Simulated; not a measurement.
Here is the system:

MgO:
```cif
data_Mg6O6
_chemical_formula_sum 'Mg6 O6'
_space_group_name_H-M_alt 'Pm-3n'
_space_group_IT_number 223
_space_group_name_Hall '-P 4n 2 3'
_cell_length_a 5.57528
_cell_length_b 5.57528
_cell_length_c 5.57528
_cell_angle_alpha 90.000
_cell_angle_beta 90.000
_cell_angle_gamma 90.000
loop_
_atom_site_label
_atom_site_type_symbol
_atom_site_symmetry_multiplicity
_atom_site_Wyckoff_symbol
_atom_site_fract_x
_atom_site_fract_y
_atom_site_fract_z
_atom_site_occupancy
Mg1 Mg 6 c 0.00000 0.50000 0.25000 1
O1 O 6 d 0.00000 0.25000 0.50000 1
```

This is the r²SCAN-relaxed structure.

Question: All from plane-wave PAW r²SCAN, unless another level is named. Predict the Bader charges.

Answer: Mg +1.73, O -1.73 e.

Question: Next, the static dielectric constant ε0 (ions relaxed, cell fixed)?

Answer: 4.42.

Question: Next, the Born charges (a third of the trace)?

Answer: Mg +1.70, O -1.70 e.

Question: Give the electronic dielectric constant ε∞ (DFPT).

Answer: 2.49.

The first step of the workflow began from a Materials Project structure, measured or hypothetical; the Crystallography Open Database copy checked does not list it. It is not the phase usual at ambient conditions (space group No. 225). The cell was relaxed with r²SCAN under the symmetry of its start; of distortions, only those at the zone centre were tested.

Potentials: the later of the program's two PAW sets.
